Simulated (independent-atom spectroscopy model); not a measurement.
**HfO₂: microprobe k-ratios**

Material: HfO₂, density 9.68 g/cm³ (nominal value). Simulated microprobe data: single-scattering Monte Carlo (8000 tracks, Dirac elastic cross sections, Joy-Luo stopping), k-ratios against notional pure-element standards, absorption on the way out, no fluorescence or Coster-Kronig feeding. H to Be give no line. Absorption of lines under 1 keV comes from tables that are poor there, so their k-ratios are uncertain by tens of per cent; lines near an edge of the matrix are ill-defined too.

Input settings:

```yaml
task: "epma"
elements: ["Hf", "O"]
counts: [1, 2]
density: 9.68   # g/cm^3
beam_energy: 10.0   # keV
take_off_angle: 40   # deg
```

Beam 10 keV at normal incidence, take-off angle 40°.

| line | mass share (%) | k-ratio | k / mass fraction | escaping fraction | mean depth (nm) |
| --- | --- | --- | --- | --- | --- |
| Hf Mα | 84.8 | 0.763 | 0.90 | 0.84 | 97 |
| O Kα | 15.2 | 0.115 | 0.76 | 0.42 | 110 |

Run: 0.25 s of CPU time on 1 thread of Intel(R) Xeon(R) Processor @ 2.60GHz (shared host), peak memory 0.87 GiB. The time includes the standards where they had not yet been cached.
